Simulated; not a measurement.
An input:

Input:
```yaml
crystal:
  lattice:
    - [6.2967262732, 0.0, 0.0]
    - [-3.1483631366, 5.4531249133, 0.0]
    - [0.0, 0.0, 5.9504074226]
  atoms:
    - { symbol: La, position: [0.6666666667, 0.3333333333, 0.25] }
    - { symbol: La, position: [0.3333333333, 0.6666666667, 0.75] }
    - { symbol: Ti, position: [0.0, 0.0, 0.5] }
    - { symbol: Ti, position: [0.0, 0.0, 0.0] }
    - { symbol: Ge, position: [0.1975568782, 0.8024431218, 0.25] }
    - { symbol: Ge, position: [0.8024431218, 0.1975568782, 0.75] }
    - { symbol: Ge, position: [0.3951137563, 0.1975568782, 0.75] }
    - { symbol: Ge, position: [0.6048862437, 0.8024431218, 0.25] }
    - { symbol: Ge, position: [0.1975568782, 0.3951137563, 0.25] }
    - { symbol: Ge, position: [0.8024431218, 0.6048862437, 0.75] }
kpoints:
  mp_grid: { grid: [8, 8, 7] }
  band_path:
    path:
      - [[0.0, 0.0, 0.0], [0.5, 0.0, 0.0], [0.3333333333, 0.3333333333, 0.0], [0.0, 0.0, 0.0], [0.0, 0.0, 0.5], [0.5, 0.0, 0.5], [0.3333333333, 0.3333333333, 0.5], [0.0, 0.0, 0.5]]  # Γ-M-K-Γ-A-L-H-A
      - [[0.5, 0.0, 0.5], [0.5, 0.0, 0.0]]  # L-M
      - [[0.3333333333, 0.3333333333, 0.5], [0.3333333333, 0.3333333333, 0.0]]  # H-K
    npoints: 12
hamiltonian:
  xc: r2scan
  pseudopotentials: { kind: paw }
scf:
  n_extra_bands: 20
  convergence: { dr2_threshold: 0.0000000001 }
  occupations: { method: gaussian, width: 0.05 }
checkpoint: { write: metal.run }
output:
  forces: true
  stress: true
  eigenvalues: true
  cutoff_correction: 700 eV
  dos:
    e_range: [-15.0, 12.0]
    de: 0.05
    nscf_kmesh: { grid: [12, 12, 11] }
    projected: { site_lists: { cell: [Ge, La, Ti] } }
```

How many symmetry operations and irreducible k-points will the run report?

24 operations, 40 of 448 k-points.

With a cutoff of 500 eV, how many plane waves at Γ?

5229.

It took around 5 core-minutes (rough) on shared server cores.

Space group P6_3/mmc. The first step of the workflow began from a Materials Project structure, measured or hypothetical; the Crystallography Open Database copy checked does not list it. Whether it is the stable phase at ambient conditions was not checked. The cell was relaxed with r²SCAN under the symmetry of its start; whether a distortion lowers the energy is not shown. No spin polarisation was allowed. Spin–orbit coupling is left out wherever it is not named.

Potentials: the later of the program's two PAW sets.

The program is a plane-wave DFT code.
